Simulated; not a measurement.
A starting guess for SiC$_{2}$:

```
CELL_PARAMETERS angstrom
      3.24000     0.00000     0.00000
      0.00000     3.24000     0.00000
      0.00000     0.00000     6.42000
ATOMIC_POSITIONS crystal
  Si 0.00000 0.00000 0.25000
  Si 0.00000 0.00000 0.75000
  C  0.00000 0.50000 0.10436
  C  0.50000 0.00000 0.60436
  C  0.00000 0.50000 0.89564
  C  0.50000 0.00000 0.39564
```

Problem. What pressure and largest force component does the unnamed program at the PBEsol level (PAW) find here?

Solution. 8.8 GPa and 0.55 eV/Å.

Problem. Cell and atoms are relaxed under the start's symmetry. What changes?

Solution. The volume grows by 1.6 % and the energy changes by -73 meV/atom; space group P4_2/mmc. Structure at the end of this first relaxation, on a coarse k-mesh:
```
CELL_PARAMETERS angstrom
      3.15739     0.00000     0.00000
      0.00000     3.15739     0.00000
      0.00000     0.00000     6.87027
ATOMIC_POSITIONS crystal
  Si 0.00000 0.00000 0.25000
  Si 0.00000 0.00000 0.75000
  C  0.00000 0.50000 0.09916
  C  0.50000 0.00000 0.59916
  C  0.00000 0.50000 0.90084
  C  0.50000 0.00000 0.40084
```

The start of the workflow was typed in or built on a structure type; neither database checked (COD, Materials Project) lists it. Whether it is the stable phase at ambient conditions was not checked. The cell was relaxed with PBEsol under the symmetry of its start; its stability against distortions is not shown here. Its formation energy is positive at this level, so the cell may be metastable or incomplete.

Potentials: the later of the program's two PAW sets.
